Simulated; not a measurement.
Relaxed-ion elastic tensor of SnGe (CsCl type, space group No. 221) in GPa (Voigt order), PBEsol in a plane-wave PAW code; density 7.21 g/cm³, 22.04 Å³ per atom.

```
55.4  70.2  70.2   0.0   0.0   0.0
70.2  55.4  70.2   0.0   0.0   0.0
70.2  70.2  55.4   0.0   0.0   0.0
 0.0   0.0   0.0  22.9   0.0   0.0
 0.0   0.0   0.0   0.0  22.9   0.0
 0.0   0.0   0.0   0.0   0.0  22.9
```

### Question
Is the crystal mechanically stable?

### Answer
No: the smallest eigenvalue of C is -14.8 GPa.

Space group Pm-3m (CsCl type). A made-up cell: these elements were put on the sites of a structure type; neither database checked (COD, Materials Project) lists it. Its standing as an ambient phase is unchecked. The PBEsol relaxation kept the symmetry of its start. At this level the phase is mechanically unstable. As this level gives no gap, shear constants depend on the k-mesh and smearing (Fermi–Dirac, 0.1 eV here). Spin–orbit coupling is left out wherever it is not named.

Potentials: the earlier of the program's two PAW sets. The files were generated under PBE; for other functionals the program regenerates the frozen cores, and for LDA and PBEsol the local potential too.
